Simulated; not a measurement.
RhI3:
```yaml
crystal:
  lattice:
    - [6.82014, 0.00000, 0.00000]
    - [-3.41007, 5.90641, 0.00000]
    - [0.00000, 0.00000, 32.00000]
  atoms:
    - { symbol: I, position: [0.64552, 0.00000, 0.54728] }
    - { symbol: I, position: [0.35448, 0.35448, 0.54728] }
    - { symbol: I, position: [0.00000, 0.64552, 0.54728] }
    - { symbol: Rh, position: [0.66667, 0.33333, 0.50000] }
    - { symbol: Rh, position: [0.33333, 0.66667, 0.50000] }
    - { symbol: I, position: [0.35448, 0.00000, 0.45272] }
    - { symbol: I, position: [0.64552, 0.64552, 0.45272] }
    - { symbol: I, position: [0.00000, 0.35448, 0.45272] }
```
The layer is periodic in x and y and isolated along z.

Relaxed with r²SCAN+D4.

Problem. All from r²SCAN+D4 in a plane-wave PAW code, unless another level is named. Give the hole effective mass with spin–orbit coupling, in the valley at Γ.

Solution. 1.0 mₑ.

Problem. Next, the electron effective mass with spin–orbit coupling, in the valley at Γ?

Solution. 5.5 mₑ.

Problem. Next, the hole effective mass, in the valley on the Γ–M line that runs along y, 60 % of the way from Γ?

Solution. 13 along x, 3.3 along y (mₑ).

Problem. Next, the electron effective mass, in the valley at Γ?

Solution. band 1: 11 mₑ; band 2: 2.4 mₑ.

Space group P-31m (honeycomb of octahedra). The layer was cut from a bulk entry of the Materials Project (measured or hypothetical); whether that bulk phase is the ambient one, and whether the layer has been isolated, was not checked. The cell was relaxed with r²SCAN+D4 under the symmetry of its start; whether a distortion lowers the energy is not shown. No spin polarisation was allowed. Scalar-relativistic: spin–orbit coupling is off unless named, which matters more the heavier the elements.

Potentials: the later of the program's two PAW sets.

Edges and masses are those of Kohn–Sham bands, whose gap is no quasiparticle gap.
